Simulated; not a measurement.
# Computed properties of MgTe

MgTe:
```yaml
crystal:
  lattice:
    - [4.60616, 0.00000, 0.00000]
    - [-2.30308, 3.98905, 0.00000]
    - [0.00000, 0.00000, 15.01153]
  atoms:
    - { symbol: Mg, position: [0.00000, 0.00000, 0.00057] }
    - { symbol: Mg, position: [0.00000, 0.00000, 0.50057] }
    - { symbol: Mg, position: [0.66667, 0.33333, 0.75015] }
    - { symbol: Mg, position: [0.33333, 0.66667, 0.25015] }
    - { symbol: Te, position: [0.00000, 0.00000, 0.81264] }
    - { symbol: Te, position: [0.00000, 0.00000, 0.31264] }
    - { symbol: Te, position: [0.66667, 0.33333, 0.56227] }
    - { symbol: Te, position: [0.33333, 0.66667, 0.06227] }
```

Space group P6_3mc (No. 186); conventional cell a = b = 4.6062 Å, c = 15.0115 Å, α = β = 90.00°, γ = 120.00°.

Method: PBE (plane waves, PAW). The cell and atoms are relaxed at this level. Other levels are named where they apply.

Cell and energy:

- Volume per atom = 34.48 Å³
- Density = 3.66 g/cm³
- Formation energy from the elements (no fitted shifts) = -0.88 eV/atom

Electronic structure:

* **Band gap**: 2.35 eV (direct)
* **Valence-band maximum**: at Γ
* **Conduction-band minimum**: at Γ
* **Electron effective mass**: 0.16, 0.17, 0.17 mₑ (principal values)
* **Electron effective mass with spin–orbit coupling**: 0.16, 0.17, 0.17 mₑ (principal values)
* **Hole effective mass**: 3.1 along x, 0.16 along z (mₑ)
* **HSE06 gap on the PBE cell**: 3.20 eV
* **Gap with spin–orbit coupling**: 2.09 eV

Mechanics:

- Bulk modulus (Birch–Murnaghan fit): 33.9 GPa
- Pressure derivative B′: 4.2
- Elastic constants (relaxed ions, GPa): C11 = 51.6, C12 = 27.5, C13 = 22.7, C33 = 56.2, C44 = 10.7
- Mechanical stability: stable (all eigenvalues of C positive)
- Hill bulk and shear moduli: 33.9 and 12.3 GPa
- Young's modulus: 32.9 GPa
- Poisson's ratio: 0.34
- Debye temperature from the elastic constants: 188 K
- Piezoelectric stress constants (proper, relaxed ions, C/m²): e15 = e24 = 0.06, e31 = e32 = 0.07, e33 = -0.14

Phonons:

- Highest zone-centre frequency (without LO–TO term) = 269 cm⁻¹
- Zone-centre stability = no imaginary mode at Γ

Charges:

- Bader charges: Mg +1.54, Te -1.54 e

A made-up cell: these elements were put on the sites of a structure type; the Crystallography Open Database files this formula in space group No. 186, but the cells were not matched. Its standing as an ambient phase is unchecked. The PBE relaxation kept the symmetry of its start. Signs of piezoelectric constants follow the polarity of the cell as given. The references are the lowest solids computed at this level, not always the standard phases. Scalar-relativistic: spin–orbit coupling is off unless named, which matters more the heavier the elements.

Potentials: the later of the program's two PAW sets.
